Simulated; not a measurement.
CdTe in space group P4_2/mmc (No. 131; Cd on 2c, Te on 2e) under volume change, the unnamed program at the HSE06 level (PAW), shape and atoms relaxed at each volume.

| V (Å³/atom) | E − E(relaxed) (meV/atom) | P (GPa) |
|---|---|---|
| 33.650 | 33.8 | 3.58 |
| 34.759 | 14.1 | 2.14 |
| 35.868 | 3.4 | 0.99 |
| 36.978 | 0.0 | 0.00 |
| 38.087 | 2.9 | -0.81 |
| 39.196 | 11.1 | -1.55 |

Task: What does a third-order Birch–Murnaghan fit give for V₀, B₀ and B′?

Result: V₀ = 36.97 Å³/atom, B₀ = 30.2 GPa, B′ = 4.8.

A made-up cell: these elements were put on the sites of a structure type; neither database checked (COD, Materials Project) lists it. It is not the phase usual at ambient conditions (space group No. 216). The HSE06 relaxation kept the symmetry of its start; whether a distortion lowers the energy is not shown. The hybrid run found no gap, on a coarse k-mesh. Spin–orbit coupling is left out wherever it is not named.

Potentials: the later of the program's two PAW sets.
